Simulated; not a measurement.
The relaxed structure here is a generated cell of TiC: the first start was made by placing the elements on the sites of a structure type, and the end was not matched to a known phase here, so it may be hypothetical. Known forms of TiC include space group No. 225.

The end point of a relaxation of TiC. Space group P6₃/mmc (No. 194), NiAs type. These are r2SCAN (plane waves to 500 eV, PAW, scalar-relativistic) values and carry that method's errors.

```cif
data_C2Ti2
_chemical_formula_sum 'Ti2 C2'
_space_group_name_H-M_alt 'P 1'
_space_group_IT_number 1
_cell_length_a 3.04092
_cell_length_b 3.04092
_cell_length_c 5.35932
_cell_angle_alpha 90.000
_cell_angle_beta 90.000
_cell_angle_gamma 120.000
loop_
_space_group_symop_operation_xyz
  'x, y, z'
loop_
_atom_site_label
_atom_site_type_symbol
_atom_site_fract_x
_atom_site_fract_y
_atom_site_fract_z
_atom_site_occupancy
Ti1 Ti 0.00000 0.00000 0.00000 1
Ti2 Ti 0.00000 0.00000 0.50000 1
C1 C 0.66667 0.33333 0.25000 1
C2 C 0.33333 0.66667 0.75000 1
```

For TiC, the volume per atom comes out as 10.73 Å³, the band gap is no gap (metallic) and the density of states at the Fermi level is about 0.23 states/eV/atom (0.05 eV Fermi–Dirac broadening, 18×18×9 k-mesh). The shortest distances comes out as C–Ti 2.21 Å; Ti–Ti 2.68 Å; C–C 3.04 Å and the k-mesh is 18×18×9.

Band energies at high-symmetry points (eV from the Fermi level; labels of this space group; no spin-orbit coupling), from −5 eV up to 1.0 eV:

| point | energies |
|---|---|
| Γ | -2.37 -2.37 -1.07 |
| M | -3.63 -2.62 -2.50 -1.51 -0.91 0.41 |
| K | -4.15 -4.15 -3.92 -2.64 -2.64 -0.65 |
| A | -2.99 -2.99 -1.25 -1.25 -1.25 -1.25 |
| L | -4.64 -4.64 -2.17 -2.17 -1.52 -1.52 0.81 0.81 |
| H | -4.12 -4.12 -2.67 -2.67 -2.39 -2.39 |

No spin polarisation in the result.

The run could not lose the symmetry of its start: the end is stationary, and may be a saddle point rather than a minimum.

It was reached from a disturbed copy of a P4/nmm (No. 129) cell, against which it lies -0.50 eV/atom.
